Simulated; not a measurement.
Given:

GdMg:
```
CELL_PARAMETERS angstrom
      3.83468     0.00000     0.00000
      0.00000     3.83468     0.00000
      0.00000     0.00000     3.83468
ATOMIC_POSITIONS crystal
  Gd 0.50000 0.50000 0.50000
  Mg 0.00000 0.00000 0.00000
```
The run started spin-polarised and ended ferromagnetic.

This is the r²SCAN-relaxed structure.

### Question
All from r²SCAN (plane waves, PAW), unless another level is named. Estimate the density of states at the Fermi level.

### Answer
0.62 states/eV per atom (mean over ±0.08 eV).

### Question
Predict the formation energy from the elements (no fitted shifts).

### Answer
-0.088 eV/atom.

Space group Pm-3m (CsCl type). The workflow started from a Materials Project entry (that database holds measured and hypothetical structures alike); the Crystallography Open Database files this formula in space group No. 221, but the cells were not matched. Its standing as an ambient phase is unchecked. Symmetry was held in the r²SCAN relaxation; whether a distortion lowers the energy is not shown. The final state is ferromagnetic, chosen from 3 collinear starts compared on coarse meshes (ties went to the first, and starts can fall back to one state), not a proven ground state. The 4f shell is in the valence, and the state reached may lie above the lowest one. Other orbital occupations within this spin state were not tried. No Hubbard U is applied. The references are the lowest solids computed at this level, not always the standard phases. Scalar-relativistic: spin–orbit coupling is off unless named, which matters more the heavier the elements.

Potentials: the later of the program's two PAW sets.
